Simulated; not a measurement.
Polymorphs of ZnO, each relaxed with the unnamed program at the LDA level (PAW):

A: wurtzite (P6_3mc)
a = 3.1867 Å, b = 3.1867 Å, c = 5.1526 Å, α = 90.00°, β = 90.00°, γ = 120.00°

```tsv
atom	site	symmetry	x	y	z
Zn	2b	3m.	0.6667	0.3333	0.0018
O	2b	3m.	0.3333	0.6667	0.1234
```

B: rock salt (Fm-3m)
a = b = c = 4.213 Å, α = β = γ = 90.00°

```json
[
 {"atom": "O", "site": "4a", "symmetry": "m-3m", "x": "0.0000", "y": "0.0000", "z": "0.0000"},
 {"atom": "Zn", "site": "4b", "symmetry": "m-3m", "x": "0.5000", "y": "0.5000", "z": "0.5000"}
]
```

Problem. Rank these by energy per atom at 0 K (lowest first), as LDA gives it.

Solution. A (+0 meV/atom), B (+110 meV/atom)

Problem. Give each one's gap.

Solution. A 0.80 eV; B 1.11 eV.

Not the usual ambient phase: B. All cells were relaxed under the symmetry of their starts (and spin orders); stability against distortions was not tested throughout.

Energies hold the estimated change up to a 700 eV cutoff; steps of a few meV lie near the error of the meshes.

Potentials: the later of the program's two PAW sets.
